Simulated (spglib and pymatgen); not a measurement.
ZnS: trigonal, a = 3.8090 Å, b = 3.8090 Å, c = 43.5765 Å, α = 90.00°, β = 90.00°, γ = 120.00°.

Question: Compute d for (1 -2 1) and (0 1 -1) and their interplanar angle.

Answer: d(1 -2 1) = 1.903 Å, d(0 1 -1) = 3.289 Å, angle between normals 150.0°; both lie in the zone [111].

Question: Compute d for (3 -2 -1) and (321) and their interplanar angle.

Answer: d(3 -2 -1) = 1.246 Å, d(321) = 0.757 Å, angle between normals 64.4°; both lie in the zone [0 -1 2].

Question: Compute d for (-1 -1 2) and (3 -2 3) and their interplanar angle.

Answer: d(-1 -1 2) = 1.897 Å, d(3 -2 3) = 1.242 Å, angle between normals 108.5°; both lie in the zone [195].

Structure: Materials Project mp-556716, relaxed with DFT. By spglib and pymatgen, symprec 0.01 Å.
